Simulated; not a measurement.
One crystal and one scan (energy against volume) at two levels, PBEsol (plane waves to 420 eV, PAW, scalar-relativistic) and PBE (plane waves to 420 eV, PAW, scalar-relativistic), each from its own relaxed cell and on its own mesh. The cell shown is that of PBEsol.

YN (rock salt)

```yaml
crystal:
  lattice:
    - [0.00000, 2.42808, 2.42808]
    - [2.42808, 0.00000, 2.42808]
    - [2.42808, 2.42808, 0.00000]
  atoms:
    - { symbol: Y, position: [0.00000, 0.00000, 0.00000] }
    - { symbol: N, position: [0.50000, 0.50000, 0.50000] }
```

E(V) scan at fixed shape, V₀ the volume above. Symmetry pins the atoms to their sites.

E stands for the smeared free energy. The relaxation of YN began in P3_121 and ended in this group. YN is run without spin polarisation. YN was relaxed with its symmetry unable to fall. Percentages come from the unrounded values. Both scans cover V/V₀ from 0.940 to 1.060.

Results of PBEsol:

```
Property                                                 Result
-------------------------------------------------------  ------
Lattice constant a (Å)                                    4.856
Pressure at the smallest volume (GPa)                      12.1
Energy cost of the largest compression (meV/atom)          30.6
Energy cost of the largest expansion (meV/atom)            24.9
Bulk modulus B₀ (third-order Birch-Murnaghan fit) (GPa)   171.2
Pressure for 5 % compression (fit) (GPa)                    9.8
```

Question: Estimate the PBE values.

Answer: 
| quantity | PBE | PBEsol − PBE |
|---|---|---|
| Lattice constant a (Å) | 4.906 | -0.050 (-1.0 %) |
| Pressure at the smallest volume (GPa) | 11.2 | +0.9 (+7 %) |
| Energy cost of the largest compression (meV/atom) | 29.4 | +1.2 (+4 %) |
| Energy cost of the largest expansion (meV/atom) | 23.9 | +1.0 (+4 %) |
| Bulk modulus B₀ (third-order Birch-Murnaghan fit) (GPa) | 159.3 | +11.9 (+7.5 %) |
| Pressure for 5 % compression (fit) (GPa) | 9.1 | +0.7 (+7 %) |

PBEsol gives the higher value for: pressure at the smallest volume; energy cost of the largest compression; energy cost of the largest expansion; bulk modulus B₀; pressure for 5 % compression. PBEsol gives the lower value for: lattice constant a. For the lattice constant a the reference is 4.877 Å (measured, room temperature or unstated; as given in G. Soto, M.G. Moreno-Armenta, A. Reyes-Serrato, Computational Materials Science (2007), arXiv:cond-mat/0703568): it holds thermal shifts, so no verdict is drawn.  Neither level is exact: the differences show how much the result hangs on the functional.

(Under strain, the slope of the energy per volume gives the stress and its curvature an elastic modulus.)
